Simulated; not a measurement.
Given:

CdS:
```
CELL_PARAMETERS angstrom
      4.12437     0.00000     0.00000
     -2.06219     3.57181     0.00000
      0.00000     0.00000     6.70978
ATOMIC_POSITIONS crystal
  Cd 0.66667 0.33333 0.50021
  Cd 0.33333 0.66667 0.00021
  S  0.66667 0.33333 0.87679
  S  0.33333 0.66667 0.37679
```

This is the PBEsol-relaxed structure. Tensor components refer to the Cartesian frame of this cell.

Task: All from the unnamed program at the PBEsol level (PAW), unless another level is named. Give the Young's modulus.

Result: 47.5 GPa.

Task: Predict the piezoelectric stress constants (proper, relaxed ions, C/m²).

Result: e15 = e24 = -0.17, e31 = e32 = -0.23, e33 = 0.40.

Space group P6_3mc (wurtzite). Symmetry was held in the PBEsol relaxation. Signs of piezoelectric constants follow the polarity of the cell as given.

Potentials: the earlier of the program's two PAW sets. The files were generated under PBE; for other functionals the program regenerates the frozen cores, and for LDA and PBEsol the local potential too.
